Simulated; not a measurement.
Given:

LuIn₃:
```
LuIn3
1.0
    4.61082     0.00000     0.00000
    0.00000     4.61082     0.00000
    0.00000     0.00000     4.61082
Lu In
1 3
Cartesian
  0.00000   0.00000   0.00000
  2.30541   0.00000   2.30541
  0.00000   2.30541   2.30541
  2.30541   2.30541   0.00000
```

This is the PBE-relaxed structure.

All from DFT-PBE with PAW potentials, unless another level is named. Estimate the formation energy from the elements (no fitted shifts).

-0.32 eV/atom.

Next, the density of states at the Fermi level?

0.54 states/eV per atom (mean over ±0.08 eV).

Space group Pm-3m (Cu3Au type). The first step of the workflow began from a Materials Project structure, measured or hypothetical; the Crystallography Open Database files this formula in space group No. 221, but the cells were not matched. Whether it is the stable phase at ambient conditions was not checked. Symmetry was held in the PBE relaxation; its stability against distortions is not shown here. The references are the lowest solids computed at this level, not always the standard phases. Scalar-relativistic: spin–orbit coupling is off unless named, which matters more the heavier the elements.

Potentials: the later of the program's two PAW sets.
